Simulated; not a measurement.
MgCdS2:
```xyz
4
Lattice="3.7535 0.0000 0.0000 0.0000 3.7535 0.0000 0.0000 0.0000 5.3126" Properties=species:S:1:pos:R:3 pbc="T T T"
Mg     1.8768     1.8768     2.6563
Cd     0.0000     0.0000     0.0000
S      0.0000     0.0000     2.6563
S      1.8768     1.8768     0.0000
```

PBEsol in a plane-wave PAW code gives no gap without spin–orbit coupling.

Q: What happens when spin–orbit coupling is switched on?

A: A gap of about 0.08 eV opens (the smaller of those on the k-mesh and on the standard path; no search for the edges was made).

Space group P4/mmm. The workflow started from a Materials Project entry (that database holds measured and hypothetical structures alike); the Crystallography Open Database copy checked does not list it. With Mg and Cd taken as one species the cell has the higher symmetry Fm-3m, so it may be an ordered model of a mixed-site phase. Its standing as an ambient phase is unchecked. Symmetry was held in the PBEsol relaxation; of distortions, only those at the zone centre were tested.

Potentials: the later of the program's two PAW sets.
